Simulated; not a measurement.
## RaF₂, relaxed from a CaCl2-type start to space group P4_2/mnm (read at 0.02 Å)

Method: PBE, scalar-relativistic; no spin polarisation; PAW, 600 eV, Γ-centred 4×4×6 mesh, 0.05 eV Gaussian smearing. The datasets are the program's generated set soft_2.

```xyz
6
Lattice="6.1000 0.0000 0.0000 0.0000 6.1143 0.0000 0.0000 0.0000 4.3194" Properties=species:S:1:pos:R:3 pbc="T T T"
Ra    0.0000    0.0000    0.0000
Ra    3.0500    3.0572    2.1597
F     1.9030    1.9042    0.0000
F     4.9529    1.1530    2.1597
F     1.1470    4.9614    2.1597
F     4.1970    4.2101    0.0000
```

This is a trial structure; measured cells of the compound in the Crystallography Open Database are in space group Fm-3m.

At this volume the pressure is -0.08 GPa.

Path: Γ–X–S–Y–Γ–Z–U–R–T–Z | X–U | Y–T | S–R, with Γ = (0.000, 0.000, 0.000), X = (0.500, 0.000, 0.000), S = (0.500, 0.500, 0.000), Y = (0.000, 0.500, 0.000), Z = (0.000, 0.000, 0.500), U = (0.500, 0.000, 0.500), R = (0.500, 0.500, 0.500), T = (0.000, 0.500, 0.500) in reciprocal vectors of the calculation's cell.

**Question.** Is it a metal or an insulator, and if it has a gap, where are the band edges on this path?

**Answer.** An insulator with a gap of 5.32 eV on the path, the valence band topping at U and the conduction band bottoming at Γ; the smallest direct gap is 5.38 eV.

Bands as a text map, energy in eV from the Fermi level (dashes), each leg drawn with the same width:
```
  4.86 |****             *******  *********     *********    **    ** *    
  4.57 |    *   *******                                    **    **  *     
  4.29 |     ***       **                                **    **          
  4.00 |    *                    *                                         
  3.71 |                 *                                                 
  3.43 |   *              *     *                                          
  3.14 |  *                                                                
  2.86 | *                 *   *                                           
  2.57 |*                   ***                                            
  2.29 |                                                                   
  2.00 |                                                                   
  1.71 |                                                                   
  1.43 |                                                                   
  1.14 |                                                                   
  0.86 |                                                                   
  0.57 |                                                                   
  0.29 |                                                                   
  0.00 |-------------------------------------------------------------------
 -0.29 |                                                                   
 -0.57 |                                                                   
 -0.86 |                                                                   
 -1.14 |                                                                   
 -1.43 |                                                                   
 -1.71 |                                                                   
 -2.00 |                                                                   
 -2.29 |                                                                   
 -2.57 |                               ***       ****        **    **      
 -2.86 |*******************************************************************
        Γ    X     S    Y    Γ     Z    U    R     T    ZX    UY    TS    R
```

Formal charges Ra²⁺, F⁻ balance and leave closed shells on every ion, so a band insulator is expected, and the gap is 5.32 eV.

Within 0.6 eV of the edges the projected states are 95 % F 2p at the top of the valence band and 87 % Ra 7s at the bottom of the conduction band. The lowest excitation takes an electron from F back to Ra, as in ionic insulators.

Semilocal functionals underestimate band gaps, commonly by a third or more. No spin–orbit coupling, a notable omission for heavy elements.

Time and hardware: the PBE single point behind this (6 atoms in its input) took 1.7 min of wall time on 4 threads (processor not recorded). The program was a development build.
